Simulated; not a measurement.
Values for one crystal, relaxed and computed with PBEsol in a plane-wave PAW code; other levels are named.

- Volume per atom = 12.07 Å³
- Electronic character = metallic (no gap)
- Pressure derivative B′ = 4.4
- Density of states at the Fermi level = 0.44 states/eV per atom (mean over ±0.08 eV)
- Zone-centre stability = no imaginary mode at Γ
- Bulk modulus (Birch–Murnaghan fit) = 160 GPa
- Mechanical stability = unstable (C has a negative eigenvalue)

**Question.** Which of these materials gives this?
A. AlNi, Fd-3m (Ni on 8b, Al on 8a)
B. TaAl, CsCl type
C. AlAg, rock salt
D. Al2Cu, I4/mcm (Cu on 4a, Al on 8h)

**Answer.** A, AlNi, Fd-3m (Ni on 8b, Al on 8a)

The start of the workflow was typed in or built on a structure type; neither database checked (COD, Materials Project) lists it. It is not the phase usual at ambient conditions (space group No. 221). Symmetry was held in the PBEsol relaxation. The workflow began spin-polarised and lost its moments.

Potentials: the earlier of the program's two PAW sets. The files were generated under PBE; for other functionals the program regenerates the frozen cores, and for LDA and PBEsol the local potential too.
